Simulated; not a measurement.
An input:

Input:
```yaml
crystal:
  lattice:
    - [3.0850007055, 0.0, 0.0]
    - [-1.5425003528, 2.6716889817, 0.0]
    - [0.0, 0.0, 10.06273]
  atoms:
    - { symbol: Al, position: [0.3333333333, 0.6666666667, 0.0] }
    - { symbol: N, position: [0.3333333333, 0.6666666667, 0.188952] }
    - { symbol: Si, position: [0.6666666667, 0.3333333333, 0.248621] }
    - { symbol: C, position: [0.6666666667, 0.3333333333, 0.43897] }
    - { symbol: Si, position: [0.3333333333, 0.6666666667, 0.499081] }
    - { symbol: C, position: [0.3333333333, 0.6666666667, 0.68943] }
    - { symbol: Si, position: [0.6666666667, 0.3333333333, 0.74954] }
    - { symbol: C, position: [0.6666666667, 0.3333333333, 0.93989] }
kpoints:
  mp_grid: { grid: [9, 9, 3] }
basis: { xc_grid: 2 }
hamiltonian:
  xc: pbe
  pseudopotentials: { paw: { folder: ./paw }, kind: paw }
scf:
  occupations: { method: gaussian, width: 0.05 }
relax:
  f_tol: 0.02
  max_steps: 150
  cell: {}
output: { eigenvalues: true }
```

Q: How many symmetry operations and irreducible k-points will the run report?

A: 6 operations, 31 of 243 k-points.

Q: With a cutoff of 420 eV, how many plane waves at Γ?

A: 1605.

It took roughly 80 core-seconds on shared server cores.

Space group P3m1. The start of the workflow was typed in or built on a structure type; neither database checked (COD, Materials Project) lists it. Its standing as an ambient phase is unchecked. The PBE relaxation kept the symmetry of its start; its stability against distortions is not shown here.

Potentials: the earlier of the program's two PAW sets.

The program is a plane-wave DFT code.
